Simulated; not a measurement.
Input:

LiCl:
```cif
data_Cl4Li4
_chemical_formula_sum 'Li4 Cl4'
_space_group_name_H-M_alt 'Fm-3m'
_space_group_IT_number 225
_space_group_name_Hall '-F 4 2 3'
_cell_length_a 5.15020
_cell_length_b 5.15020
_cell_length_c 5.15020
_cell_angle_alpha 90.000
_cell_angle_beta 90.000
_cell_angle_gamma 90.000
loop_
_atom_site_label
_atom_site_type_symbol
_atom_site_symmetry_multiplicity
_atom_site_Wyckoff_symbol
_atom_site_fract_x
_atom_site_fract_y
_atom_site_fract_z
_atom_site_occupancy
Li1 Li 4 a 0.00000 0.00000 0.00000 1
Cl1 Cl 4 b 0.50000 0.50000 0.50000 1
```
(The calculation used a cell of 2 atoms; values per cell refer to that cell.)

This is the PBE-relaxed structure.

Q: All from the unnamed program at the PBE level (PAW), unless another level is named. Estimate the formation energy from the elements (no fitted shifts).

A: -1.82 eV/atom.

Q: Next, the band gap?

A: 6.26 eV (smallest direct gap 6.26 eV).

Q: And the conduction-band minimum?

A: at Γ.

Symmetry was held in the PBE relaxation. The references are the lowest solids computed at this level, not always the standard phases (solids in place of the gases).

Potentials: the earlier of the program's two PAW sets.
